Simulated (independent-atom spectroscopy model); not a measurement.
## X-ray reflectivity of V / Al / Sc / GaAs

Model calculation of the specular X-ray reflectivity by Parratt recursion with Névot-Croce roughness and Henke factors; no beam divergence or background; θ is the grazing angle of incidence, not 2θ. Photon energy 6930.3 eV; layers from the top.

```
layer  density (g/cm³)  thickness (nm)  roughness of its top (nm)
    V             5.83            12.1                       0.16
   Al             2.46            2.86                       0.95
   Sc             2.96            9.56                       0.55
 GaAs             5.32       substrate                       0.25
```

| θ (°) | log₁₀ R |
| --- | --- |
| 0.1 | -0.03 |
| 0.15 | -0.05 |
| 0.2 | -0.07 |
| 0.25 | -0.10 |
| 0.3 | -0.16 |
| 0.35 | -0.23 |
| 0.4 | -0.44 |
| 0.45 | -0.91 |
| 0.5 | -1.21 |
| 0.55 | -1.60 |
| 0.6 | -2.54 |
| 0.65 | -1.93 |
| 0.7 | -1.74 |
| 0.75 | -1.94 |
| 0.8 | -2.36 |
| 0.85 | -2.49 |
| 0.9 | -2.58 |
| 0.95 | -3.10 |
| 1 | -3.18 |
| 1.05 | -2.68 |
| 1.1 | -2.62 |
| 1.15 | -2.90 |
| 1.2 | -3.33 |
| 1.25 | -3.25 |
| 1.3 | -3.23 |
| 1.35 | -3.58 |
| 1.4 | -3.74 |
| 1.45 | -3.35 |
| 1.5 | -3.28 |
| 1.55 | -3.55 |
| 1.6 | -3.98 |
| 1.65 | -3.75 |
| 1.7 | -3.63 |
| 1.75 | -3.86 |
| 1.8 | -4.22 |
| 1.85 | -3.95 |
| 1.9 | -3.80 |
| 1.95 | -3.99 |
| 2 | -4.38 |
| 2.05 | -4.19 |
| 2.1 | -4.00 |
| 2.15 | -4.14 |
| 2.2 | -4.56 |
| 2.25 | -4.46 |
| 2.3 | -4.20 |
| 2.35 | -4.28 |
| 2.4 | -4.64 |
| 2.45 | -4.63 |
| 2.5 | -4.38 |
| 2.55 | -4.43 |

The reflectivity stays below one half from 0.4° on. Away from its ends the grid shows 9 minima deeper than 0.02 in log₁₀ R, and log₁₀ R is -4.4 at 2.55°.
